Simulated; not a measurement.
**Data sheet: Li₃NdAs₂ (DFT)**

Li$_{3}$NdAs$_{2}$:
```xyz
6
Lattice="4.2958 0.0000 0.0000 -2.1479 3.7203 0.0000 0.0000 0.0000 6.9403" Properties=species:S:1:pos:R:3 pbc="T T T"
Li     0.0000     0.0000     3.4702
Li     2.1479     1.2401     2.4864
Li     0.0000     2.4802     4.4539
Nd     0.0000     0.0000     0.0000
As     0.0000     2.4802     1.7780
As     2.1479     1.2401     5.1623
```
The run started spin-polarised and ended ferromagnetic.

Space group P-3m1 (No. 164); conventional cell a = 4.296 Å, b = 4.296 Å, c = 6.940 Å, α = 90.00°, β = 90.00°, γ = 120.00°.

Method: DFT-r²SCAN with PAW potentials. The cell and atoms are relaxed at this level. Other levels are named where they apply.

Cell and energy:

```
Quantity             Result
---------------  ----------
Volume per atom    18.49 Å³
Density          4.71 g/cm³
```

Electronic structure:

```
Quantity                                                        Value
----------------------------------------  ---------------------------
Band gap                                           0.60 eV (indirect)
Valence-band maximum                                             at Γ
Conduction-band minimum                   at H (2 equivalent valleys)
Smallest direct gap on the standard path                      0.91 eV
```

Magnetism:

```
Property                                                  Value
----------------------------------------  ---------------------
Magnetic order                                    ferromagnetic
Net moment                                     0.50 μB per atom
```

The first step of the workflow began from a Materials Project structure, measured or hypothetical; the Crystallography Open Database copy checked does not list it. Whether it is the stable phase at ambient conditions was not checked. The r²SCAN relaxation kept the symmetry of its start; whether a distortion lowers the energy is not shown. Magnetic state: ferromagnetic, the only order run, not a proven ground state. The cell computed holds one magnetic atom, so no antiferromagnetic order was within reach. The 4f shell is in the valence, and the state reached may lie above the lowest one. Other orbital occupations within this spin state were not tried. No Hubbard U is applied. Spin–orbit coupling is left out wherever it is not named.

Potentials: the later of the program's two PAW sets.
